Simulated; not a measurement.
ZrTa:
```yaml
crystal:
  lattice:
    - [1.45548, -5.64870, 0.00000]
    - [1.45548, 5.64870, 0.00000]
    - [0.00000, 0.00000, 4.86068]
  atoms:
    - { symbol: Zr, position: [0.67889, 0.32111, 0.25000] }
    - { symbol: Ta, position: [0.93564, 0.06436, 0.25000] }
    - { symbol: Zr, position: [0.32111, 0.67889, 0.75000] }
    - { symbol: Ta, position: [0.06436, 0.93564, 0.75000] }
```

Relaxed with PBEsol. Special points in fractions of this cell's reciprocal vectors: Γ (0.000, 0.000, 0.000); Y (-0.500, 0.500, 0.000); C0 (-0.267, 0.733, 0.000); Σ0 (0.267, 0.267, 0.000); Z (0.000, 0.000, 0.500); A0 (0.267, 0.267, 0.500); E0 (-0.267, 0.733, 0.500); T (-0.500, 0.500, 0.500); S (0.000, 0.500, 0.000); R (0.000, 0.500, 0.500).

**Question.** List the band energies nearest the Fermi level at these points for the unnamed program at the PBEsol level (PAW).

**Answer.** In eV from the Fermi level; about four levels below and three above (degenerate sets whole), none deeper than 8.9 eV; points with the same levels are listed once.

```json
[
 {"k": "Γ", "below": "-1.90 -1.55 -1.17 -0.95", "above": "0.25 0.37 1.40"},
 {"k": "Y", "below": "-0.96 -0.24 -0.14 -0.07", "above": "0.29 0.35 1.31"},
 {"k": "C0", "below": "-2.19 -1.78 -1.56 -1.52", "above": "0.23 0.37 0.85"},
 {"k": "Z", "below": "-1.36 -1.36 -0.67 -0.67", "above": "0.00 0.00 1.36 1.36"},
 {"k": "A0", "below": "-2.02 -2.02 -0.56 -0.56", "above": "0.07 0.07 0.95 0.95"},
 {"k": "T", "below": "-1.14 -1.14 -0.36 -0.36", "above": "0.45 0.45 1.37 1.37"},
 {"k": "S", "below": "-2.35 -2.09 -1.93 -0.89", "above": "0.25 0.64 0.87"},
 {"k": "R", "below": "-1.83 -1.83 -0.75 -0.75", "above": "0.05 0.05 1.11 1.11"}
]
```

Space group Cmcm. The start of the workflow was typed in or built on a structure type; neither database checked (COD, Materials Project) lists it. Its standing as an ambient phase is unchecked. The cell was relaxed with PBEsol under the symmetry of its start; whether a distortion lowers the energy is not shown. The run is not spin-polarised. Its formation energy is positive at this level, so the cell may be metastable or incomplete. Scalar-relativistic: spin–orbit coupling is off unless named, which matters more the heavier the elements.

Potentials: the earlier of the program's two PAW sets. The files were generated under PBE; for other functionals the program regenerates the frozen cores, and for LDA and PBEsol the local potential too.
